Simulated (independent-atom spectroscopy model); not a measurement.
Model calculation of the angle-resolved photoelectron peak ratio of a uniform film on a substrate, with effective attenuation lengths from TPP-2M inelastic mean free paths (nominal band gaps) corrected for elastic scattering by the single-scattering albedo, Dirac-Hartree-Slater cross sections, magic-angle geometry in the dipole approximation. Angles are from the surface normal. Film HfO₂ (9.51 g/cm³) on Al₂O₃ (3.95 g/cm³), photon energy 1253.6 eV, peaks Hf 4d5/2 (film) and Al 2s (substrate).

Attenuation lengths: 1.41 nm for the film peak in the film, 1.51 nm for the substrate peak in the film and 2.39 nm in the substrate.

Problem. The model is R = R∞·[1 − exp(−d/(L_f cos θ))]/exp(−d/(L_s cos θ)), with L_f and L_s the lengths of the film and substrate peaks in the film, and R∞ = 3.745 the ratio of the two bulk signals. How thick is the film?

```
emission angle (°)  film/substrate ratio
                 0                  5.94
                10                  6.08
                20                  6.53
                30                  7.43
                40                  9.09
                45                  10.4
                50                  12.4
                55                  15.4
```

Solution. d = 1.4 nm. At normal emission 1 − exp(−d/L_f) = 0.629 and exp(−d/L_s) = 0.397, which gives R ≈ 5.94.
